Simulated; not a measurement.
# Notes on PtC2S2N2

```
CELL_PARAMETERS angstrom
4.00572 0.00000 0.00000
1.69858 5.30614 0.00000
0.53320 1.13042 6.07964
ATOMIC_POSITIONS crystal
Pt 0.00000 0.00000 0.00000
C 0.22451 0.51547 0.78756
C 0.77549 0.48453 0.21244
N 0.84415 0.28463 0.15861
N 0.15585 0.71537 0.84139
S 0.32667 0.22294 0.71543
S 0.67333 0.77706 0.28457
```

Method: PBEsol, no spin polarisation; PAW, plane waves to 420 eV, 5×4×3 (shifted by 0, 0, 0.5 steps) mesh, cold occupations (width 0.0223 eV), atoms fixed.

**Electronic structure.** The gap on the k mesh is 0.78 eV; the mesh may miss the band edges, so the true gap of this level can be smaller.
**Stress.** The pressure is -4.2 GPa (compression positive), so with the atoms held at these fractions the cell would first shrink; the forces are large, so a full relaxation may end otherwise. The principal stresses -8.8, -6.0, 2.1 GPa differ, so its shape would change too.
**Band edges.** Within 0.7 eV of the edges, the states project mainly on Pt d (44 %) and S p (40 %) below the gap and on Pt d (34 %), S p (24 %) and N p (17 %) above it.
**Formation energy.** 0.31 eV an atom against the elements' usual phases (free molecules for gases, crystals otherwise, with no correction for O₂ or N₂), so at this geometry it isn't bound against them. Relaxing would lower it.

Origin: a known structure type with other elements, at an estimated volume, so it need not be a known compound. Caveats: an odd or shifted mesh can miss the band edges, so this level's true gap may be smaller; no spin-orbit coupling, which can shift this gap by tenths of an eV; atoms or cell far from equilibrium.

Time and hardware: the run behind this (7 atoms in its input) took 3.9 min (wall time) on one thread (processor not recorded). The program was a development build.
